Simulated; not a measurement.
## Is this Ge₅Rh stable against decomposition?

Level of theory: DFT PBE, scalar-relativistic, plane waves, PAW. Settings: cutoff 420 eV, Γ-centred meshes spaced at most about 0.3 Å⁻¹, and about 0.25 Å⁻¹ or finer for metals (2π included), Gaussian smearing. No spin polarisation.

The zero of energy is the elements' standard structures at the same level; no fitted shifts are applied.

All energies are static (0 K, no zero-point motion).

The competitors are the elements and 5 reference phases of this chemical system (from databases or known types: Ge3Rh5, Ge4Rh, GeRh, GeRh2, GeRh3), relaxed at the same level; other known phases may be missing.

The candidate was reached from: close-packed layers stacked ABCABC.

```cif
data_structure
_symmetry_space_group_name_H-M 'P-3m1'
_symmetry_Int_Tables_number 164
_cell_length_a 3.1167
_cell_length_b 3.1167
_cell_length_c 12.8557
_cell_angle_alpha 90.000
_cell_angle_beta 90.000
_cell_angle_gamma 120.000
_cell_volume 108.15
loop_
_atom_site_label
_atom_site_type_symbol
_atom_site_symmetry_multiplicity
_atom_site_Wyckoff_symbol
_atom_site_fract_x
_atom_site_fract_y
_atom_site_fract_z
_atom_site_occupancy
Ge1 Ge 2 d 0.66667 0.33333 0.81945 1
Ge2 Ge 1 a 0.00000 0.00000 0.00000 1
Ge3 Ge 2 d 0.66667 0.33333 0.35831 1
Rh1 Rh 1 b 0.00000 0.00000 0.50000 1
```

Question: Is it stable, and against what?

Answer: Not stable. Its formation energy is 0.093 eV/atom. The lowest competing mixture at this composition is this:

```csv
phase,space group,source,share of atoms,ΔE_f (eV/atom)
Ge,-,element,0.6667,-0.0032
GeRh,Pnma (No. 62),Materials Project,0.3333,-0.540
```

The lowest database cell of Ge (-0.0032) lies slightly below the reference, hence the non-zero entry.

The mixture lies at -0.182 eV/atom, and the candidate lies 0.28 eV/atom above it. The candidate matches no cell in the subsets of the Crystallography Open Database and the Materials Project at hand. The margin is far too high for a likely synthesis.
